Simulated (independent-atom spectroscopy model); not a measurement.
# X-ray reflectivity of WO₃ / SiC

Simulated: specular X-ray reflectivity by Parratt recursion with Névot-Croce roughness and Henke factors; no beam divergence or background; θ is the grazing angle of incidence, not 2θ. Photon energy 8047.8 eV; layers from the top.

| layer | density (g/cm³) | thickness (nm) | roughness of its top (nm) |
| --- | --- | --- | --- |
| WO₃ | 6.89 | 5.24 | 0.92 |
| SiC | 3.21 | substrate | 0.7 |

```
θ (°)  log₁₀ R
  0.1    -0.02
 0.15    -0.03
  0.2    -0.04
 0.25    -0.08
  0.3    -0.49
 0.35    -0.75
  0.4    -0.98
 0.45    -1.20
  0.5    -1.43
 0.55    -1.66
  0.6    -1.92
 0.65    -2.19
  0.7    -2.49
 0.75    -2.82
  0.8    -3.21
 0.85    -3.65
  0.9    -4.07
 0.95    -4.21
    1    -4.10
 1.05    -3.99
  1.1    -3.95
 1.15    -3.96
  1.2    -4.01
 1.25    -4.10
  1.3    -4.22
 1.35    -4.37
  1.4    -4.56
 1.45    -4.78
  1.5    -5.05
 1.55    -5.37
  1.6    -5.77
 1.65    -6.32
  1.7    -7.18
 1.75    -7.28
  1.8    -6.74
 1.85    -6.51
  1.9    -6.41
 1.95    -6.40
    2    -6.44
 2.05    -6.52
```

The reflectivity stays below one half from 0.3° on. Away from its ends the grid shows 2 minima deeper than 0.02 in log₁₀ R, and log₁₀ R is -6.5 at 2.05°.
